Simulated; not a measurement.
BaNbHO₂:
```cif
data_HBaNbO2
_chemical_formula_sum 'Ba1 Nb1 O2 H1'
_space_group_name_H-M_alt 'P4/mmm'
_space_group_IT_number 123
_space_group_name_Hall '-P 4 2'
_cell_length_a 4.13808
_cell_length_b 4.13808
_cell_length_c 3.95930
_cell_angle_alpha 90.000
_cell_angle_beta 90.000
_cell_angle_gamma 90.000
loop_
_atom_site_label
_atom_site_type_symbol
_atom_site_symmetry_multiplicity
_atom_site_Wyckoff_symbol
_atom_site_fract_x
_atom_site_fract_y
_atom_site_fract_z
_atom_site_occupancy
Ba1 Ba 1 d 0.50000 0.50000 0.50000 1
Nb1 Nb 1 a 0.00000 0.00000 0.00000 1
O1 O 2 f 0.00000 0.50000 0.00000 1
H1 H 1 b 0.00000 0.00000 0.50000 1
```

Relaxed with r²SCAN.

Tabulate the valence density and the electron localisation function along the shortest Nb–O contact (2.07 Å), r²SCAN in a plane-wave PAW code.



```csv
distance from Nb (Å),density (e/Å³),ELF
0.21,4.84,0.26
0.31,5.09,0.48
0.41,4.87,0.66
0.52,4.13,0.72
0.62,3.10,0.70
0.72,2.09,0.59
0.83,1.31,0.38
0.93,0.85,0.20
1.03,0.67,0.15
1.14,0.69,0.26
1.24,0.88,0.52
1.34,1.25,0.74
1.45,1.89,0.81
1.55,2.90,0.81
1.66,4.29,0.75
1.76,5.86,0.63
1.86,7.29,0.46
```

The density is the valence pseudo-density with augmentation charge, so density and ELF within about 1 Å of a nucleus are not all-electron values.

The start of the workflow was typed in or built on a structure type; neither database checked (COD, Materials Project) lists it. Its standing as an ambient phase is unchecked. The r²SCAN relaxation kept the symmetry of its start; whether a distortion lowers the energy is not shown. The workflow began spin-polarised and lost its moments. The cell computed holds one magnetic atom, so no antiferromagnetic order was within reach. Spin–orbit coupling is left out wherever it is not named.

Potentials: the earlier of the program's two PAW sets. The files were generated under PBE; for other functionals the program regenerates the frozen cores, and for LDA and PBEsol the local potential too.
